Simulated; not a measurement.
A bilayer cut from bulk PbI2 (CdI2 type), in the bulk's stacking and in-plane cell, with 15 Å of vacuum. The upper layer (atoms 4 to 6) slides over the lower.

```yaml
crystal:
  lattice:
    - [4.55901, 0.00000, 0.00000]
    - [2.27951, 3.94822, 0.00000]
    - [0.00000, 0.00000, 25.75104]
  atoms:
    - { symbol: I, position: [0.66667, 0.66667, 0.29051] }
    - { symbol: Pb, position: [0.00000, 0.00000, 0.36426] }
    - { symbol: I, position: [0.33333, 0.33333, 0.43777] }
    - { symbol: I, position: [0.66667, 0.66667, 0.56223] }
    - { symbol: Pb, position: [0.00000, 0.00000, 0.63574] }
    - { symbol: I, position: [0.33333, 0.33333, 0.70949] }
```

In-plane vectors a = (4.559, 0.000) Å, b = (2.280, 3.948) Å, area 18.00 Å². The shift is s times the vector a (length 4.559 Å), so s = 1 restores the start. Atoms relax along the normal only. γ = [E(shift) − E(0)] / area.

These are PBE-D3(BJ) (plane waves to 420 eV, PAW, scalar-relativistic) values and carry that method's errors. k mesh 8×8×1 (Γ-centred), Fermi-Dirac smearing 0.05 eV. E is the zero-smearing estimate. Forces were relaxed to 0.02 eV/Å only, which leaves the soft interlayer gap uncertain by some hundredths of an Å. PbI2 was relaxed with its symmetry unable to fall. Spin-orbit coupling is left out, though I and Pb are heavy. γ is measured from zero shift.

Question: What γ (meV/Å²) and gap between the layers (Å) does the calculation give at s = 0.167, 0.333, 0.417, 0.667, 0.750, 0.833?

Answer: 
```
s      γ (meV/Å²)  gap between the layers (Å)
-----  ----------  --------------------------
0.167        1.35                        3.39
0.333        2.86                        3.66
0.417        3.23                        3.73
0.667        2.86                        3.66
0.750        2.22                        3.56
0.833        1.35                        3.39
```

(The slope of γ gives the shear force per area between the displaced halves; near zero shift its curvature is an elastic stiffness.)
